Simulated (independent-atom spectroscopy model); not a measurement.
Model calculation of the specular X-ray reflectivity by Parratt recursion with Névot-Croce roughness and Henke factors; no beam divergence or background; θ is the grazing angle of incidence, not 2θ. Photon energy 6930.3 eV (λ = 1.7890 Å).

Q: A film of SnO₂ lies on InP (density 4.81 g/cm³, roughness 0.31 nm). What thickness, density and surface roughness give this curve?

(θ (°), log₁₀ R): (0.080, -0.02), (0.110, -0.03), (0.140, -0.04), (0.170, -0.04), (0.200, -0.06), (0.230, -0.07), (0.260, -0.08), (0.290, -0.10), (0.320, -0.13), (0.350, -0.17), (0.380, -0.28), (0.410, -0.56), (0.440, -0.80), (0.470, -1.12), (0.500, -1.19), (0.530, -1.41), (0.560, -1.62), (0.590, -1.59), (0.620, -1.77), (0.650, -2.00), (0.680, -1.94), (0.710, -2.00), (0.740, -2.26), (0.770, -2.32), (0.800, -2.23), (0.830, -2.37), (0.860, -2.62), (0.890, -2.57), (0.920, -2.50), (0.950, -2.67), (0.980, -2.89), (1.010, -2.80), (1.040, -2.74), (1.070, -2.92), (1.100, -3.13), (1.130, -3.01), (1.160, -2.96), (1.190, -3.13), (1.220, -3.34), (1.250, -3.22), (1.280, -3.15), (1.310, -3.32), (1.340, -3.54), (1.370, -3.42), (1.400, -3.33), (1.430, -3.47), (1.460, -3.71), (1.490, -3.62), (1.520, -3.50), (1.550, -3.61), (1.580, -3.86), (1.610, -3.81), (1.640, -3.66), (1.670, -3.74), (1.700, -3.99), (1.730, -3.99), (1.760, -3.82), (1.790, -3.86), (1.820, -4.11), (1.850, -4.17)

A: The curve was made with thickness 40 nm, density 6.29 g/cm³ and roughness 0.29 nm. In a fit the fringe spacing fixes the thickness, the fringe contrast, and the critical angle where the film's is the higher one, the density, and the decay at high angle the roughness. Three successive clear minima on this grid, from 1.46° to 1.7°, give λ/(2Δsin θ) ≈ 43 nm without a refraction correction.
